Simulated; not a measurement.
MoS₂:
```yaml
crystal:
  lattice:
    - [1.56318, 0.90250, 5.99107]
    - [-1.56318, 0.90250, 5.99107]
    - [0.00000, -1.80501, 5.99107]
  atoms:
    - { symbol: Mo, position: [0.99976, 0.99976, 0.99976] }
    - { symbol: S, position: [0.41948, 0.41948, 0.41948] }
    - { symbol: S, position: [0.24678, 0.24678, 0.24678] }
```

Relaxed with LDA. Special points in fractions of this cell's reciprocal vectors: Γ (0.000, 0.000, 0.000); T (0.500, 0.500, 0.500); H2 (0.818, 0.182, 0.500); H0 (0.500, -0.182, 0.182); L (0.500, 0.000, 0.000); S0 (0.341, -0.341, 0.000); S2 (0.659, 0.000, 0.341); F (0.500, 0.000, 0.500).

Q: List the band energies nearest the valence-band maximum at these points for DFT-LDA with PAW potentials.

A: In eV from the valence-band maximum; about four levels below and three above (degenerate sets whole), none deeper than 8.9 eV; points with the same levels are listed once.

```csv
k,below,above
Γ,-2.35 -2.35 -1.47 -1.13,1.99 1.99 2.45 2.45
T,-3.51 -3.51 -2.31 -2.31 0.00,2.12 2.12 2.26 2.26
H2,-4.51 -3.98 -2.91 -0.87,1.03 2.08 3.01
L,-4.15 -2.44 -1.63 -1.60,1.62 1.97 3.36
S0,-4.52 -3.86 -2.99 -0.85,0.99 2.09 2.98
F,-4.04 -3.16 -1.87 -1.41,1.56 2.15 2.89
```

Space group R3m. Symmetry was held in the LDA relaxation; of distortions, only those at the zone centre were tested. No spin polarisation was allowed. A crystal of weakly bound layers computed without a dispersion correction: the cell and the soft elastic constants depend strongly on that. Scalar-relativistic: spin–orbit coupling is off unless named, which matters more the heavier the elements.

Potentials: the earlier of the program's two PAW sets. The files were generated under PBE; for other functionals the program regenerates the frozen cores, and for LDA and PBEsol the local potential too.
